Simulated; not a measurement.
O:
```yaml
crystal:
  lattice:
    - [4.37003, 0.00000, 0.00000]
    - [0.00000, 3.44344, 0.00000]
    - [-2.03719, 0.00000, 3.89968]
  atoms:
    - { symbol: O, position: [0.08142, 0.00000, 0.92072] }
    - { symbol: O, position: [0.91858, 0.00000, 0.07928] }
    - { symbol: O, position: [0.58140, 0.50000, 0.42071] }
    - { symbol: O, position: [0.41860, 0.50000, 0.57929] }
```

This is the r²SCAN+D4-relaxed structure. The run started spin-polarised and ended antiferromagnetic, with opposite moments on the cell's two molecules. Cartesian axes are those of the cell as given.

All from r²SCAN+D4 in a plane-wave PAW code, unless another level is named. Estimate the band gap.

2.63 eV (smallest direct gap 2.66 eV).

Next, the conduction-band minimum?

at E (k = 0.500, 0.500, 0.500).

And the valence-band maximum?

at Γ.

Space group C2/m (α-O2). Symmetry was held in the r²SCAN+D4 relaxation, as lowered by the spin order. Spin order of the final state: antiferromagnetic, chosen from 5 collinear starts compared on coarse meshes (ties went to the first, and starts can fall back to one state), not a proven ground state. Textbook magnetic order: antiferromagnetic. The substance is a gas or liquid at ambient conditions; this is its low-temperature solid. Other orbital occupations within this spin state were not tried. No Hubbard U is applied. Point labels and valley counts follow the cell and symmetry of the run, lower than the named group.

Potentials: the later of the program's two PAW sets.
